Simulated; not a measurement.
**Two states of MnS**

```
Mn S
1.0
     2.75143    2.75143    0.00000
    -2.75143    2.75143    0.00000
     0.00000    0.00000    5.50286
Mn S
2 2
Direct
  0.00000 0.00000 0.00000
  0.50000 0.50000 0.50000
  0.50000 0.00000 0.25000
  0.00000 0.50000 0.75000
```

Level: r2SCAN, with U_eff = 2.51 eV on Mn d (all-electron-ortho-atomic projectors); 500 eV; 6×6×4 Γ-centred mesh; fermi-dirac occupations (width 0.1 eV); the program, fixed geometry.

State A: no moments (no spin polarisation). State B: Mn1 up, Mn2 down (collinear spin).

**Question.** Compare the two self-consistent states.

**Answer.** State B is lower by 2098.5 meV an atom at zero smearing; in free energy at this smearing B lies -2090.1 meV an atom from A.

| state | free energy (meV/atom) | largest moment in a small sphere (μB) | net moment (μB/cell) | gap on mesh (eV) | pressure (GPa) | largest force (eV/Å) |
| --- | --- | --- | --- | --- | --- | --- |
| A | 2090.1 | 0.00 | 0.00 | metal | -12.7 | 0.64 |
| B | 0.0 | 4.25 | 0.00 | 3.03 | 5.6 | 0.00 |

Origin: a known structure type with other elements, at an estimated volume, so it need not be a known compound. Caveats: the state breaks the symmetry of the cell.

Of two timed runs behind this (inputs of 4 atoms), the shorter took 96 s of wall time and the longer 1.9 min, on one thread (processor not recorded). The program was a development build.
